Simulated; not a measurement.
Ba$_{2}$TaBiO$_{6}$ in space group R-3 (No. 148; Ba on 6c, Ta on 3b, Bi on 3a, O on 18f) at seven volumes, plane-wave PAW PBEsol, shape and atoms relaxed at each. One row is withheld.

```json
[
 {"V (Å³/atom)": "14.131", "P (GPa)": "15.34", "gap on the k-mesh (eV)": "2.13"},
 {"V (Å³/atom)": "14.597", "P (GPa)": "9.42", "gap on the k-mesh (eV)": "2.26"},
 {"V (Å³/atom)": "15.063", "P (GPa)": "4.34", "gap on the k-mesh (eV)": "2.36"},
 {"V (Å³/atom)": "15.529", "P (GPa)": "-0.01", "gap on the k-mesh (eV)": "2.46"},
 {"V (Å³/atom)": "15.995", "P (GPa)": "-3.71", "gap on the k-mesh (eV)": "2.53"},
 {"V (Å³/atom)": "16.461", "P (GPa)": "?", "gap on the k-mesh (eV)": "?"},
 {"V (Å³/atom)": "16.926", "P (GPa)": "-9.47", "gap on the k-mesh (eV)": "2.64"}
]
```

Q: Fit the shown pressures and predict the withheld one.

A: Third-order Birch–Murnaghan: P = (3/2)B₀(x^(7/2) − x^(5/2))[1 + (3/4)(B′ − 4)(x − 1)] with x = (V₀/V)^(2/3). Least squares on the six rows gives V₀ = 15.529 Å³/atom, B₀ = 132.7 GPa, B′ = 4.33. At V = 16.461, x = 0.9619 and P = -6.82 GPa. The run itself gave -6.83 GPa.

Q: Do the same for the gap.

A: A parabola in y = ln(V/V₀) gives E_g = 2.46 + (2.8)y + (-7)y² eV; at y = 0.0583 that is 2.59 eV. The run gave 2.59 eV.

The workflow started from a Materials Project entry (that database holds measured and hypothetical structures alike); the Crystallography Open Database copy checked does not list it. Its standing as an ambient phase is unchecked. The PBEsol relaxation kept the symmetry of its start; whether a distortion lowers the energy is not shown. No spin polarisation was allowed. Scalar-relativistic: spin–orbit coupling is off unless named, which matters more the heavier the elements.

Potentials: the later of the program's two PAW sets.
